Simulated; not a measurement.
# Calculated electric field gradients for SrC₂N₂O₂

The cell is a measured structure from the Crystallography Open Database (COD), ions relaxed with PBE at fixed cell.

Space group R3c:H (No. 161); a = 11.8620, c = 12.6980 Å, γ = 120.00°.

```csv
site,Wyckoff,site symmetry,x,y,z
Sr,18b,1,0.0050,0.6483,0.6206
C7,18b,1,0.9773,0.8785,0.7627
C13,18b,1,0.9571,0.8726,0.5028
N19,18b,1,0.0449,0.1317,0.5044
N25,18b,1,0.1020,0.9762,0.7617
O31,18b,1,0.9121,0.7485,0.4970
O37,18b,1,0.5748,0.8599,0.4341
```

One atom of each set is listed; the run and its k-mesh use a cell of 42 atoms with edges of 8.05, 8.05, 8.05 Å.

Level of theory: DFT, r2SCAN, plane waves and PAW, scalar-relativistic, 500 eV cutoff, Γ-centred 3×3×3 k-points, Fermi–Dirac smearing 0.02 eV.

V_zz is the principal component of the electric field gradient with the largest magnitude, η = (V_xx − V_yy)/V_zz and C_Q = eQV_zz/h.

Sr-87: I = 9/2, Q = 305.0 mb; 14N: I = 1, Q = 20.44 mb; 17O: I = 5/2, Q = -25.58 mb. Q values from Pyykkö, Mol. Phys. 116, 1328 (2018).

**Question.** What field gradients does the calculation give at each kind of site?

**Answer.** 

```
site  atoms                                                 first shell  V_zz (10²¹ V/m²)     η  C_Q (MHz)
  Sr      6  5 O at 2.53–2.79 Å, 2 N at 2.58–2.59 Å; also 1 O at 3.09 Å             -8.14  0.54      -60.0
  C7      6                                1 O at 1.30 Å, 2 N at 1.35 Å              3.04  0.18          –
 C13      6                           1 O at 1.29 Å, 2 N at 1.35–1.36 Å              3.05  0.12          –
 N19      6         2 C at 1.35–1.36 Å, angle 117°; also 1 Sr at 2.58 Å              5.44  0.94       2.69
 N25      6              2 C at 1.35 Å, angle 117°; also 1 Sr at 2.59 Å             -5.47  0.97      -2.71
 O31      6                     1 C at 1.29 Å; also 3 Sr at 2.53–3.09 Å             12.20  1.00      -7.55
 O37      6                     1 C at 1.30 Å; also 3 Sr at 2.53–2.79 Å             12.25  0.90      -7.57
```

At C7 and C13 V_zz stands upright on the plane through its three neighbours (within 2°) in each case.

C has no stable isotope with a ground-state quadrupole moment in the table, so no C_Q is given.

The largest force is 0.5 eV/Å, so the atoms aren't at the calculated equilibrium and relaxing them would move these values. Without spin–orbit coupling (the program notes it for Sr) the gradients can shift by some per cent, and by up to a factor of two, as the program warns. Where η is near 1 the sign of V_zz means little.

The run took 2.2 min of wall time (2.1 min of CPU time) and 1.8 GiB at its peak, on 1 thread of Intel Xeon Platinum 8375C CPU @ 2.90GHz (Ice Lake) (x86_64; 16 cores open to the job, memory cap 3.0 GiB, no GPU), a shared host with a load of 0.6 a core.
